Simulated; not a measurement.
CaO (rock salt)

```
CELL_PARAMETERS angstrom
      0.00000     2.38348     2.38348
      2.38348     0.00000     2.38348
      2.38348     2.38348     0.00000
ATOMIC_POSITIONS crystal
  Ca 0.00000 0.00000 0.00000
  O  0.50000 0.50000 0.50000
```

The slice is a {111} plane (indices of the conventional cell) through the point (0.000, 0.000, 0.000) (fractional), spanned by u = [100] and v = [-1 2 0] in vectors of this cell: u (3.37 Å) and v (5.84 Å, at 90° to u). It covers one period; positions are fractions (u, v).

Method: PBEsol (plane waves to 420 eV, PAW, scalar-relativistic). k mesh 12×12×12. Inside the PAW spheres the values are not all-electron values, and peaks at nuclei hang on which shells count as valence. CaO was relaxed with its symmetry unable to fall. The relaxation of CaO began in Cmce and ended in this group.

Problem. Sketch the density of the highest valence band (whole band, smooth part) on this plane as a map.

Solution. 
```
|**@@@@==::--======--::==@@@@|
|@@@@**----==++++++==----**@@|
|++==--::--++******++--::--==|
|::::::--==++**##**++==--::::|
|--------==++******++==------|
|++++========++++++========++|
|****++==--------------==++**|
|##**++==--::::::::::--==++**|
|****++--::--==++==--::--++**|
|++++==----**@@@@@@**----==++|
|====--::==@@@@**@@@@==::--==|
|==----::++@@**  **@@++::----|
|====--::==@@@@**@@@@==::--==|
|++++==----**@@@@@@**----==++|
|****++--::--==++==--::--++**|
|##**++==--::::::::::--==++**|
|****++==--------------==++**|
|++++========++++++========++|
|--------==++******++==------|
|::::::--==++**##**++==--::::|
|++==--::--++******++--::--==|
|@@@@**----==++++++==----**@@|
|**@@@@==::--======--::==@@@@|
|  **@@++::----==----::++@@**|
```
Scale: ten equal steps from 0.000 (start of ' ') to 0.030 (end of '@'), in the order ' .:-=+*#%@'. Values: density of the highest valence band (whole band, smooth part) in e/Å³. The map has 14 points along u (two characters each, u = 0 at the left) and 24 along v (v = 0 in the bottom row).
